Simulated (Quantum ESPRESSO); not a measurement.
# Band energies of BaAlGeH

```
CELL_PARAMETERS angstrom
      4.33016     0.00000     0.00000
     -2.16508     3.75003     0.00000
      0.00000     0.00000     5.08098
ATOMIC_POSITIONS crystal
  H  0.00000 0.00000 0.97916
  Al 0.00000 0.00000 0.63651
  Ge 0.66667 0.33333 0.55240
  Ba 0.33333 0.66667 0.09793
```

norm-conserving PBE (Quantum ESPRESSO, 78 Ry, no spin-orbit coupling); path ΓMKΓALHA,LM,KH; energies in eV from the valence-band maximum.

```
k (1/Å)  point  band 10  band 11  band 12  band 13  band 14  band 15  band 16  band 17
-------  -----  -------  -------  -------  -------  -------  -------  -------  -------
0.00         Γ    -9.34    -4.25    -0.70    -0.52    -0.52     1.13     3.28     3.28
0.48              -8.44    -4.95    -2.43    -0.93    -0.59     1.37     2.69     3.35
0.84         M    -7.59    -5.85    -3.05    -1.16    -0.53     0.79     2.54     3.16
1.08              -7.49    -5.71    -3.02    -2.14    -0.55     1.13     2.74     3.63
1.32         K    -7.35    -5.58    -3.16    -2.62    -0.70     1.23     3.00     3.87
1.64              -7.91    -5.30    -2.65    -2.14    -0.55     1.61     2.31     3.57
2.18              -9.28    -4.28    -0.83    -0.66    -0.55     1.44     3.06     3.27
2.29         Γ    -9.34    -4.25    -0.70    -0.52    -0.52     1.13     3.28     3.28
2.70              -8.64    -5.00    -0.26    -0.26    -0.23     1.43     2.10     2.10
2.91         A    -8.37    -5.28    -0.14    -0.14     0.00     1.39     1.89     1.89
3.22              -8.29    -4.94    -2.15    -0.86    -0.51     1.69     2.89     2.89
3.64              -7.96    -5.23    -3.32    -1.67    -0.77     1.70     3.80     4.55
3.74         L    -7.93    -5.31    -3.33    -1.70    -0.74     1.71     3.80     4.49
4.23         H    -7.66    -5.85    -3.07    -2.20    -0.42     3.36     3.84     4.72
4.71              -8.15    -4.84    -2.97    -1.51    -0.69     2.23     3.22     3.51
5.20         A    -8.37    -5.28    -0.14    -0.14     0.00     1.39     1.89     1.89
5.20         L    -7.93    -5.31    -3.33    -1.70    -0.74     1.71     3.80     4.49
5.61              -7.67    -5.75    -3.04    -1.31    -0.59     0.79     2.78     3.56
5.81         M    -7.59    -5.85    -3.05    -1.16    -0.53     0.79     2.54     3.16
5.81         K    -7.35    -5.58    -3.16    -2.62    -0.70     1.23     3.00     3.87
5.99              -7.41    -5.63    -3.01    -2.73    -0.65     1.66     3.24     4.00
6.43         H    -7.66    -5.85    -3.07    -2.20    -0.42     3.36     3.84     4.72
```

The PBE gap is 0.73 eV; at least one edge lies off the plotted path, at a point of the SCF mesh. The smallest direct gap is 1.20 eV. Another conduction extremum on the path lies within 0.02 eV, too close to call.

Spin-orbit splittings are left out.

Geometry relaxed with PBEsol.
